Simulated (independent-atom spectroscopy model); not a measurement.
Simulated for a thin specimen: atoms × partial cross section (first Born approximation, Dirac-Hartree-Slater continuum), single scattering, no white lines or giant resonances. Listed are K, p, d and f edges from 35 to 3200 eV; where a pair is split by more than 0.35 of the window only the lower edge is given, and overlap of windows is ignored. Conditions: 80 keV beam, collection semi-angle 50 mrad, window 100 eV.

Task: Every element of the compound shows at least one peak. Which elements are present, and in what ratio?

```tsv
edge (eV)	relative intensity
55	100.0
161	7.9
532	3.0
1434	0.28
```

In this model the signal per atom, relative to the largest, is 1.00 for the peak at 55, 0.0122 for the peak at 532.

Result: Se₂O₅. Assignments: 55 Se M4,5, 161 Se M2,3, 532 O K, 1434 Se L3. Intensity over signal per atom gives Se 100.0/1.00 ≈ 100, O 3.0/0.0122 ≈ 250, in the ratio 2 : 5.
